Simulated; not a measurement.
Computed properties of Zr

Zr:
```xyz
1
Lattice="-1.7872 1.7872 1.7872 1.7872 -1.7872 1.7872 1.7872 1.7872 -1.7872" Properties=species:S:1:pos:R:3 pbc="T T T"
Zr     0.0000     0.0000     0.0000
```

Space group Im-3m (No. 229), bcc (W type); conventional cell a = b = c = 3.5745 Å, α = β = γ = 90.00°.

Method: PBE (plane waves, PAW). Geometry: relaxed at this level of theory. Other levels are named where they apply.

### Cell and energy

```yaml
volume_per_atom: 22.84 Å³
density: 6.63 g/cm³
```

### Electronic structure

```yaml
electronic_character: metallic (no gap)
Density of states at the Fermi level: 1.7 states/eV per atom (mean over ±0.08 eV)
```

### Mechanics

```yaml
Bulk modulus (Birch–Murnaghan fit): 87.7 GPa
Pressure derivative B′: 3.0
Elastic constants (relaxed ions, GPa): C11 = 80.0, C12 = 91.6, C44 = 31.2
mechanical_stability: unstable (C has a negative eigenvalue)
```

This is a known high-temperature phase of the composition, computed here at zero pressure and temperature. The PBE relaxation kept the symmetry of its start. The run is not spin-polarised. As this level gives no gap, shear constants depend on the k-mesh and smearing (Fermi–Dirac, 0.1 eV here). Scalar-relativistic: spin–orbit coupling is off unless named, which matters more the heavier the elements.

Potentials: the later of the program's two PAW sets.
